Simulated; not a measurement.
A generated cell, not matched to a known phase here, of ZnGe$_{3}$S$_{4}$: P-4m2 (No. 115), tP8; a = b = 3.726 Å, c = 13.321 Å, α = β = γ = 90.00°; S 2g (0.000, 0.500, 0.370); S 2g (0.500, 0.000, 0.103); Zn 1a (0.000, 0.000, 0.000); Ge 2f (0.500, 0.500, 0.234); Ge 1d (0.000, 0.000, 0.500). Calculation: PBEsol (plane waves to 420 eV, PAW, scalar-relativistic). Element references, the lowest calculated here: S (Fddd), Zn (P6₃/mmc), Ge (Fd-3m).

Task: What is the computed formation energy of this P-4m2 form of ZnGe3S4 from the elements (PBEsol)?

Result: -0.13 eV/atom.

A lower structure of this composition may exist.

Static energies, no anion corrections, no zero-point energy. Values are rounded to 0.01 eV/atom. Not shown to be the ambient phase of their composition (a lower form may be missing, and a cell relaxed within its start's symmetry can be a saddle point): ZnGe3S4 (P-4m2). The compounds carry no spin polarisation.
